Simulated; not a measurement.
B$_{6}$P:
```yaml
crystal:
  lattice:
    - [2.98963, 1.72606, 3.94286]
    - [-2.98963, 1.72606, 3.94286]
    - [0.00000, -3.45213, 3.94286]
  atoms:
    - { symbol: B, position: [0.18389, 0.71752, 0.18389] }
    - { symbol: B, position: [0.81611, 0.28248, 0.81611] }
    - { symbol: B, position: [0.18389, 0.18389, 0.71752] }
    - { symbol: B, position: [0.81611, 0.81611, 0.28248] }
    - { symbol: B, position: [0.71752, 0.18389, 0.18389] }
    - { symbol: B, position: [0.28248, 0.81611, 0.81611] }
    - { symbol: B, position: [0.01277, 0.32657, 0.01277] }
    - { symbol: B, position: [0.98723, 0.67343, 0.98723] }
    - { symbol: B, position: [0.01277, 0.01277, 0.32657] }
    - { symbol: B, position: [0.98723, 0.98723, 0.67343] }
    - { symbol: B, position: [0.32657, 0.01277, 0.01277] }
    - { symbol: B, position: [0.67343, 0.98723, 0.98723] }
    - { symbol: P, position: [0.40514, 0.40514, 0.40514] }
    - { symbol: P, position: [0.59486, 0.59486, 0.59486] }
```

Relaxed with r²SCAN. Special points in fractions of this cell's reciprocal vectors: Γ (0.000, 0.000, 0.000); T (0.500, 0.500, 0.500); H2 (0.706, 0.294, 0.500); H0 (0.500, -0.294, 0.294); L (0.500, 0.000, 0.000); S0 (0.397, -0.397, 0.000); S2 (0.603, 0.000, 0.397); F (0.500, 0.000, 0.500).

Task: List the band energies nearest the valence-band maximum at these points for the unnamed program at the r²SCAN level (PAW).

Result: In eV from the valence-band maximum; about four levels below and three above (degenerate sets whole), none deeper than 8.9 eV; points with the same levels are listed once.

```csv
k,below,above
Γ,-0.46 -0.46 -0.07 -0.07,4.68 4.75 4.75
T,-1.20 -1.20 -0.83 -0.83 0.00,3.24 3.98 4.08
H2,-1.68 -1.46 -1.43 -0.75,3.84 4.05 4.87
L,-1.79 -1.41 -1.38 -0.07,2.67 4.13 4.54
S0,-1.83 -1.72 -0.97 -0.39,3.56 4.00 4.69
F,-1.75 -1.50 -0.79 -0.41,3.56 4.62 4.83
```

Space group R-3m. The workflow started from a Materials Project entry (that database holds measured and hypothetical structures alike); the Crystallography Open Database copy checked does not list it. Whether it is the stable phase at ambient conditions was not checked. Symmetry was held in the r²SCAN relaxation; whether a distortion lowers the energy is not shown.

Potentials: the earlier of the program's two PAW sets. The files were generated under PBE; for other functionals the program regenerates the frozen cores, and for LDA and PBEsol the local potential too.
